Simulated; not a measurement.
ZnTe (zinc blende, space group No. 216) under volume change, plane-wave PAW PBE, scaled uniformly.

```json
[
 {"V (Å³/atom)": "26.837", "E − E(relaxed) (meV/atom)": "38.6", "P (GPa)": "5.09", "gap on the k-mesh (eV)": "1.53"},
 {"V (Å³/atom)": "27.722", "E − E(relaxed) (meV/atom)": "16.2", "P (GPa)": "3.10", "gap on the k-mesh (eV)": "1.37"},
 {"V (Å³/atom)": "28.607", "E − E(relaxed) (meV/atom)": "(withheld)", "P (GPa)": "(withheld)", "gap on the k-mesh (eV)": "(withheld)"},
 {"V (Å³/atom)": "29.492", "E − E(relaxed) (meV/atom)": "0.0", "P (GPa)": "0.00", "gap on the k-mesh (eV)": "1.08"},
 {"V (Å³/atom)": "30.377", "E − E(relaxed) (meV/atom)": "(withheld)", "P (GPa)": "(withheld)", "gap on the k-mesh (eV)": "(withheld)"},
 {"V (Å³/atom)": "31.261", "E − E(relaxed) (meV/atom)": "12.8", "P (GPa)": "-2.20", "gap on the k-mesh (eV)": "0.82"},
 {"V (Å³/atom)": "32.146", "E − E(relaxed) (meV/atom)": "27.4", "P (GPa)": "-3.05", "gap on the k-mesh (eV)": "0.70"}
]
```

What belongs in the gaps?


- 30.377, E − E(relaxed) (meV/atom): 3.4
- 30.377, P (GPa): -1.19
- 30.377, gap on the k-mesh (eV): 0.94
- 28.607, E − E(relaxed) (meV/atom): 3.8
- 28.607, P (GPa): 1.42
- 28.607, gap on the k-mesh (eV): 1.22

What does a third-order Birch–Murnaghan fit give for V₀, B₀ and B′?

V₀ = 29.49 Å³/atom, B₀ = 43.2 GPa, B′ = 4.7.

How does the gap respond to pressure near equilibrium?

dE_g/d ln V ≈ -4.5 eV, so dE_g/dP = −(dE_g/d ln V)/B₀ ≈ 110 meV/GPa (for the gap sampled on this mesh).

Space group F-43m (zinc blende). Symmetry was held in the PBE relaxation. Spin–orbit coupling is left out wherever it is not named.

Potentials: the later of the program's two PAW sets.
